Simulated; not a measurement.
Input:

FePt:
```xyz
2
Lattice="2.7292 0.0000 0.0000 0.0000 2.7292 0.0000 0.0000 0.0000 3.7631" Properties=species:S:1:pos:R:3 pbc="T T T"
Fe     0.0000     0.0000     0.0000
Pt     1.3646     1.3646     1.8815
```
The run is spin-polarised.

This is the PBE-relaxed structure.

All from PBE in a plane-wave PAW code, unless another level is named. Predict the magnetic order.

ferromagnetic.

Space group P4/mmm (L1₀ or tetragonal B2). The PBE relaxation kept the symmetry of its start. Magnetic state: ferromagnetic, chosen from 5 collinear starts compared on coarse meshes (ties went to the first, and starts can fall back to one state), not a proven ground state. Textbook magnetic order: ferromagnetic. Scalar-relativistic: spin–orbit coupling is off unless named, which matters more the heavier the elements.

Potentials: the later of the program's two PAW sets.
